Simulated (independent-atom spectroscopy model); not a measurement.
# Angle-resolved photoemission from 21 nm Fe on MgO

Simulated: angle-resolved photoelectron peak ratio of a uniform film on a substrate, with effective attenuation lengths from TPP-2M inelastic mean free paths (nominal band gaps) corrected for elastic scattering by the single-scattering albedo, Dirac-Hartree-Slater cross sections, magic-angle geometry in the dipole approximation. Angles are from the surface normal. Film Fe (7.12 g/cm³) on MgO (3.58 g/cm³), photon energy 5414.7 eV, peaks Fe 2s (film) and Mg 1s (substrate).

Attenuation lengths: 5.18 nm for the film peak in the film, 4.72 nm for the substrate peak in the film and 7.19 nm in the substrate.

The ratio is R = R∞·[1 − exp(−d/(L_f cos θ))]/exp(−d/(L_s cos θ)), with L_f and L_s the first two lengths and R∞ = 0.9774 the ratio of the bulk signals, which holds the third.

```
emission angle (°)  film/substrate ratio
                 0                  82.3
                10                  88.2
                20                   110
                30                   165
```
